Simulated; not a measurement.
Given:

CaO:
```yaml
crystal:
  lattice:
    - [0.00000, 2.39903, 2.39903]
    - [2.39903, 0.00000, 2.39903]
    - [2.39903, 2.39903, 0.00000]
  atoms:
    - { symbol: Ca, position: [0.00000, 0.00000, 0.00000] }
    - { symbol: O, position: [0.50000, 0.50000, 0.50000] }
```

This is the HSE06-relaxed structure.

All from DFT-HSE06 with PAW potentials, unless another level is named. Give the band gap.

5.31 eV (indirect).

Predict the smallest direct gap on the standard path.

5.73 eV.

Give the valence-band maximum.

at Γ.

Predict the conduction-band minimum.

at X (3 equivalent valleys).

Space group Fm-3m (rock salt). The HSE06 relaxation kept the symmetry of its start. The hybrid was solved on a coarse mesh, the path and, where they were found, the r²SCAN edge points; its band edges are the extreme levels among these.

Potentials: the later of the program's two PAW sets.
